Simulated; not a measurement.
An unnamed-code run. Input:

Unnamed-code input:
```yaml
crystal:
  lattice:
    - [3.7758565371, 0.0, 0.0]
    - [0.0, 3.7758565371, 0.0]
    - [0.0, 0.0, 3.7758565371]
  atoms:
    - { symbol: La, position: [0.5, 0.5, 0.5] }
    - { symbol: Al, position: [0.0, 0.0, 0.0] }
    - { symbol: O, position: [0.0, 0.5, 0.0] }
    - { symbol: O, position: [0.5, 0.0, 0.0] }
    - { symbol: O, position: [0.0, 0.0, 0.5] }
kpoints:
  mp_grid: { grid: [4, 4, 4] }
basis: { ecutwfc: 600 }
hamiltonian:
  xc: hse06
  pseudopotentials: { paw: { folder: ./paw }, kind: paw_fr }
magnetization: { noncollinear: true, spin_orbit: true }
scf:
  n_extra_bands: 12
  occupations: { method: gaussian, width: 0.02 }
output:
  eigenvalues: true
  eigenstates:
    e_range: [-9.0, 15.3]
    kpoints:
      - [-0.5, -0.5, -0.5]  # VBM
      - [0.0, 0.0, 0.0]  # CBM
      - [0.0, 0.0, 0.0]  # GAMMA
      - [0.5, 0.5, 0.5]  # R
      - [0.5, 0.5, 0.0]  # M
      - [0.0, 0.5, 0.0]  # X
```

Output (shortened):

```
Pseudopotentials: kind: paw_fr
Pseudopotential: La, paw, valence charge 11
Pseudopotential: Al, paw, valence charge 3
Pseudopotential: O, paw, valence charge 6
Functional definition: HSE06
non-collinear run that drives no moment, with spin-orbit …
Crystal: 5 atoms, lattice volume = 53.833 Å³
Basis set: ecut = 600 eV, 1791 PW (Γ)
Bands: 44, of which v1, the nominal top of the filled ones, is band 32 counted from 1 (31 counted from 0)
Symmetry: 48 space group operations + 48 with time reversal
k-points: 10 of 64
Projection manifold: j_resolved (fully-relativistic pseudo-atomic orbitals)
PAW frozen core: La, regenerated for the run's functional, and the local potential with it
PAW frozen core: Al, regenerated for the run's functional, and the local potential with it
PAW frozen core: O, regenerated for the run's functional, and the local potential with it
Initial density: superposition of atomic densities (chi_scale 0.1, normalization cell, long waves kept (reshape's long-wave potential 0.00 eV rms))
Initial wavefunctions: pseudopotential atomic-orbital guess
Eigensolver: davidson
Functional: x = pbe(κ = 0.804, μ = 0.2195149727645171), c = pbe(β = 0.06672455060314922), warm-up for x = pbe(κ = 0.804, μ = 0.2195149727645171) + 0.25 (exact …
SCF iter   1: F=—  HF=-8504.355840 eV  |F-HF|=—  |Δ(HF+E_count)|=         —  Δρ=4.76e-2  dr2=1.45e0  dr2_m=0.00e0 (ungated)  ethr=1.00e-1  |M|=0.00e0 ∫|m|=0.00e0 μB  |m|>n=0.0e0 m-floor=0.0e0 τ_xc=0.0e0  β_m=0.30  ⟨swp⟩=3.0  Hψ=1742  notcnv=0
preconditioner: auto → none
SCF iter   2: F=—  HF=-8504.325108 eV  |F-HF|=—  |Δ(HF+E_count)|=   3.07e-2  Δρ=2.99e-2  dr2=4.34e-1  dr2_m=0.00e0 (ungated)  ethr=4.53e-3  |M|=0.00e0 ∫|m|=0.00e0 μB  |m|>n=0.0e0 m-floor=0.0e0 τ_xc=0.0e0  β_m=0.48  ⟨swp⟩=4.4  Hψ=1242  notcnv=0
iter 3 solved again at ethr=6.82e-5 eV; its pass at ethr=1.35e-3 eV (dr2=2.18e-2 eV) is discarded
SCF iter   3: F=—  HF=-8504.343823 eV  |F-HF|=—  |Δ(HF+E_count)|=   1.87e-2  Δρ=1.03e-2  dr2=2.21e-2  dr2_m=0.00e0 (ungated)  ethr=6.82e-5  |M|=0.00e0 ∫|m|=0.00e0 μB  |m|>n=0.0e0 m-floor=0.0e0 τ_xc=0.0e0  β_m=0.69  ⟨swp⟩=4.9  Hψ=2496  notcnv=0  defer=4
SCF iter   4: F=—  HF=-8504.355400 eV  |F-HF|=—  |Δ(HF+E_count)|=   1.16e-2  Δρ=4.64e-3  dr2=6.72e-3  dr2_m=0.00e0 (ungated)  ethr=6.82e-5  |M|=0.00e0 ∫|m|=0.00e0 μB  |m|>n=0.0e0 m-floor=0.0e0 τ_xc=0.0e0  β_m=0.57  ⟨swp⟩=5.6  Hψ=1474  notcnv=0  defer=12
SCF iter   5: F=-8504.353041 eV  HF=-8504.353442 eV  |F-HF|=4.01e-4  |Δ(HF+E_count)|=   1.96e-3  Δρ=9.88e-4  dr2=4.98e-4  dr2_m=0.00e0 (ungated)  ethr=2.10e-5  |M|=0.00e0 ∫|m|=0.00e0 μB  |m|>n=0.0e0 m-floor=0.0e0 τ_xc=0.0e0  ⟨swp⟩=3.6  Hψ=1134  notcnv=0
SCF 1 stopped early in 5 iterations: F = -8504.353041 eV  dr2 = 4.98e-4
Crystal: 5 atoms, lattice volume = 53.833 Å³
Projection manifold: j_resolved (fully-relativistic pseudo-atomic orbitals)
Initial density: handed on by an earlier stage of this run
Initial wavefunctions: those handed on with the density
Functional: x = pbe(κ = 0.804, μ = 0.2195149727645171) + 0.25 (exact − pbe) at short range (hse, ω = 0.20786987370883472 Å⁻¹), c = pbe(β = 0.06672455060314922); HSE06 as pw.x's `hse` composes it (authors' and Libxc's form: `xc: wpbeh`)
Exchange kernel: α = 0.2500, screened, ω = 0.2079 Å⁻¹, Wigner–Seitz truncation, v(0) = 1028.6198 eV·Å³, q-mesh 4×4×4, nearest image of the exchange supercell L …
Frozen-core exchange: fock
SCF iter   1: F=—  HF=-8502.284994 eV  |F-HF|=—  |Δ(HF+E_count)|=         —  Δρ=9.97e-3  dr2=9.26e-2  dr2_m=0.00e0 (ungated)  ethr=1.56e-5  |M|=0.00e0 ∫|m|=0.00e0 μB  |m|>n=0.0e0 m-floor=0.0e0 τ_xc=0.0e0  β_m=0.30  ⟨swp⟩=11.4  Hψ=2536  notcnv=0
preconditioner: auto → none
SCF iter   2: F=—  HF=-8502.249152 eV  |F-HF|=—  |Δ(HF+E_count)|=   3.58e-2  Δρ=3.68e-3  dr2=7.55e-3  dr2_m=0.00e0 (ungated)  ethr=1.56e-5  |M|=0.00e0 ∫|m|=0.00e0 μB  |m|>n=0.0e0 m-floor=0.0e0 τ_xc=0.0e0  β_m=0.35  ⟨swp⟩=7.3  Hψ=1888  notcnv=0  defer=2
SCF iter   3: F=—  HF=-8502.269718 eV  |F-HF|=—  |Δ(HF+E_count)|=   2.06e-2  Δρ=2.86e-3  dr2=4.03e-3  dr2_m=0.00e0 (ungated)  ethr=1.56e-5  |M|=0.00e0 ∫|m|=0.00e0 μB  |m|>n=0.0e0 m-floor=0.0e0 τ_xc=0.0e0  β_m=0.35  ⟨swp⟩=5.7  Hψ=1548  notcnv=0
SCF iter   4: F=—  HF=-8502.268186 eV  |F-HF|=—  |Δ(HF+E_count)|=   1.53e-3  Δρ=1.59e-3  dr2=5.56e-4  dr2_m=0.00e0 (ungated)  ethr=1.24e-5  |M|=0.00e0 ∫|m|=0.00e0 μB  |m|>n=0.0e0 m-floor=0.0e0 τ_xc=0.0e0  β_m=0.66  ⟨swp⟩=5.1  Hψ=1214  notcnv=0
SCF iter   5: F=—  HF=-8502.268079 eV  |F-HF|=—  |Δ(HF+E_count)|=   1.07e-4  Δρ=4.02e-4  dr2=4.97e-5  dr2_m=0.00e0 (ungated)  ethr=1.52e-6  |M|=0.00e0 ∫|m|=0.00e0 μB  |m|>n=0.0e0 m-floor=0.0e0 τ_xc=0.0e0  β_m=0.54  ⟨swp⟩=4.6  Hψ=1116  notcnv=0
SCF iter   6: F=-8502.268303 eV  HF=-8502.268315 eV  |F-HF|=1.24e-5  |Δ(HF+E_count)|=   2.36e-4  Δρ=2.11e-4  dr2=1.84e-5  dr2_m=0.00e0 (ungated)  ethr=1.06e-7  |M|=0.00e0 ∫|m|=0.00e0 μB  |m|>n=0.0e0 m-floor=0.0e0 τ_xc=0.0e0  ⟨swp⟩=6.2  Hψ=1696  notcnv=0  defer=16
SCF 2 stopped early in 6 iterations: F = -8502.268303 eV  dr2 = 1.84e-5
hybrid outer 1: dexx = +2.261e-2 eV, tail = 2.18e-4 eV
Crystal: 5 atoms, lattice volume = 53.833 Å³
Projection manifold: j_resolved (fully-relativistic pseudo-atomic orbitals)
Exchange kernel: α = 0.2500, screened, ω = 0.2079 Å⁻¹, Wigner–Seitz truncation, v(0) = 1028.6198 eV·Å³, q-mesh 4×4×4, nearest image of the exchange supercell L …
Frozen-core exchange: fock
SCF iter   1: F=—  HF=-8502.266754 eV  |F-HF|=—  |Δ(HF+E_count)|=         —  Δρ=1.81e-4  dr2=2.29e-5  dr2_m=0.00e0 (ungated)  ethr=3.41e-6  |M|=0.00e0 ∫|m|=0.00e0 μB  |m|>n=0.0e0 m-floor=0.0e0 τ_xc=0.0e0  β_m=0.30  ⟨swp⟩=5.6  Hψ=1196  notcnv=0
preconditioner: auto → none
iter 2 solved again at ethr=2.74e-9 eV; its pass at ethr=6.98e-8 eV (dr2=8.75e-7 eV) is discarded
SCF iter   2: F=—  HF=-8502.266747 eV  |F-HF|=—  |Δ(HF+E_count)|=   6.24e-6  Δρ=5.86e-5  dr2=9.62e-7  dr2_m=0.00e0 (ungated)  ethr=2.74e-9  |M|=0.00e0 ∫|m|=0.00e0 μB  |m|>n=0.0e0 m-floor=0.0e0 τ_xc=0.0e0  β_m=0.65  ⟨swp⟩=4.7  Hψ=2350  notcnv=0  defer=10
SCF iter   3: F=-8502.266749 eV  HF=-8502.266749 eV  |F-HF|=3.22e-8  |Δ(HF+E_count)|=   1.74e-6  Δρ=9.89e-6  dr2=4.36e-8  dr2_m=0.00e0 (ungated)  ethr=2.55e-9  |M|=0.00e0 ∫|m|=0.00e0 μB  |m|>n=0.0e0 m-floor=0.0e0 τ_xc=0.0e0  ⟨swp⟩=6.1  Hψ=1436  notcnv=0  defer=2
SCF 3 converged in 3 iterations: F = -8502.266749 eV  dr2 = 4.36e-8
hybrid outer 2: dexx = +2.146e-6 eV, tail = 1.30e-7 eV, Δε = 8.06e-3 eV (about 4.10e-4 eV left of the loop's levels)
NSCF: frozen V_eff on 6 k-points
hybrid SCF converged: 2 outer / 9 inner (+5 warm-up), last move |dexx| = 2.15e-6 eV, tail = 1.30e-7 eV
Stability not checked (fock_operator)
Magnetization: |M| = 0.0000 μB,  M = (+0.0000, +0.0000, +0.0000) μB
Absolute magnetization: 0.0000 μB (∫|m|)
  site 0: m = (+0.0000, +0.0000, +0.0000) μB, |m| = 0.0000 μB  (R = 1.10 Å)
  site 1: m = (+0.0000, +0.0000, +0.0000) μB, |m| = 0.0000 μB  (R = 0.78 Å)
  site 2: m = (+0.0000, +0.0000, +0.0000) μB, |m| = 0.0000 μB  (R = 0.78 Å)
  site 3: m = (+0.0000, +0.0000, +0.0000) μB, |m| = 0.0000 μB  (R = 0.78 Å)
  site 4: m = (+0.0000, +0.0000, +0.0000) μB, |m| = 0.0000 μB  (R = 0.78 Å)
Free energy (F): -8502.266749 eV
Frozen-core exchange: fock
Harris-Foulkes:  -8502.266749 eV  (|F-HF|=3.22e-8)
Internal energy: -8502.266749 eV  (E = F + TS)
E sigma→0 (E₀):  -8502.266749 eV
Fermi energy:    12.968410 eV
--- Per-component energies (eV) ---
  E_band       = 24.242956
  E_kinetic    = 727.100729
  E_local      = -995.048472  (includes V_loc(G=0)·N_el)
  E_nonlocal   = 253.637373
  E_hartree    = 381.632603
  E_xc         = -321.978912
  E_vxc        = -363.071984  (∫ρ·V_xc dr)
  E_exx        = -85.749562  (= α·E_x^exact, valence–valence)
  E_paw        = -6373.490234  (= ΣΔE_a)
  E_vpaw       = -190.145843  (= ΣTr[D̂ρ^β])
  E_aug_tail   = 0.000574  (compensation charges beyond the density's cutoff)
  E_ewald      = -2088.082156
  E_core_change = -0.288690  (= ΣΔE_core)
  E_smearing   =  0.000000  (= −TS)
  E_closure    = 0.000000  (closes the sum)
  Σ components = -8502.266749   (vs F -8502.266749, Δ=1.82e-12)
  [band-id]    e_kinetic+e_local+e_nonlocal+2·e_hartree+e_vxc+2·e_exx+e_vpaw+e_augmentation_tail = 24.238457   (vs E_band 24.242956, Δ=-4.50e-3)
--- Band table (eV; the first three rows and the last of 10) ---
  k-point 0: bands = ["-21.7807", "-21.7807", "-9.2853", "-9.2853", "-7.1205", "-7.1205", "-7.1205", "-7.1205", "-5.9390", "-5.9390", "-3.5144", "-3.5144", "-3.5144", "-3.5144", "5.6079", "5.6079", "5.8154", "5.8154", "5.8154", "5.8154", "8.9336", "8.9336", "8.9336", "8.9336", "8.9542", "8.9542", "10.2563", "10.2563", "10.4305", "10.4305", "10.4305", "10.4305", "15.4053", "15.4053", "15.4053", "15.4053", "17.9108", "17.9108", "17.9108", "17.9108", "18.0399", "18.0399", "18.2446", "18.2446"]
  k-point 1: bands = ["-21.7254", "-21.7254", "-9.4644", "-9.4644", "-7.6311", "-7.6311", "-7.0842", "-7.0842", "-5.6273", "-5.6273", "-3.3877", "-3.3877", "-3.0218", "-3.0218", "5.5564", "5.5564", "5.6404", "5.6404", "5.8676", "5.8676", "8.2240", "8.2240", "8.6145", "8.6145", "8.6568", "8.6568", "9.2092", "9.2092", "9.8923", "9.8923", "9.9843", "9.9843", "16.4882", "16.4882", "16.7144", "16.7144", "17.9646", "17.9646", "18.2659", "18.2659", "18.3444", "18.3444", "18.4478", "18.4478"]
  k-point 2: bands = ["-21.6687", "-21.6687", "-9.7166", "-9.7166", "-7.8449", "-7.8449", "-7.0473", "-7.0473", "-5.4628", "-5.4628", "-3.2528", "-3.2528", "-2.6298", "-2.6298", "5.3668", "5.3668", "5.3712", "5.3712", "6.4200", "6.4200", "7.6531", "7.6531", "7.7849", "7.7849", "8.6413", "8.6413", "8.7756", "8.7756", "9.2968", "9.2968", "9.3273", "9.3273", "17.7744", "17.7744", "17.9553", "17.9553", "18.2205", "18.2205", "18.3681", "18.3681", "18.3701", "18.3701", "18.4479", "18.4479"]
  k-point 9: bands = ["-21.4982", "-21.4982", "-7.9105", "-7.9105", "-7.9086", "-7.9086", "-7.9086", "-7.9086", "-6.4864", "-6.4864", "-4.2649", "-4.2649", "-4.2649", "-4.2649", "2.3925", "2.3925", "7.5521", "7.5521", "8.0982", "8.0982", "8.0982", "8.0982", "8.9186", "8.9186", "8.9186", "8.9186", "10.5060", "10.5060", "10.5315", "10.5315", "10.5315", "10.5315", "17.6710", "17.6710", "17.6710", "17.6710", "17.7861", "17.7861", "18.0161", "18.0161", "18.0161", "18.0161", "18.1791", "18.1791"]
  band table: 44 of 44 bands, residual norms ≤ 1.0e-3 eV
```

Cost: about 5 core-minutes (a rough figure) on shared cores.

The points marked VBM and CBM come from a semilocal run.

Space group Pm-3m (cubic perovskite). This is a known high-temperature phase of the composition, computed here at zero pressure and temperature. Symmetry was held in the HSE06 relaxation; whether a distortion lowers the energy is not shown.

Potentials: the earlier of the program's two PAW sets. The files were generated under PBE; for other functionals the program regenerates the frozen cores, and for LDA and PBEsol the local potential too.

The unnamed code is a plane-wave DFT program.
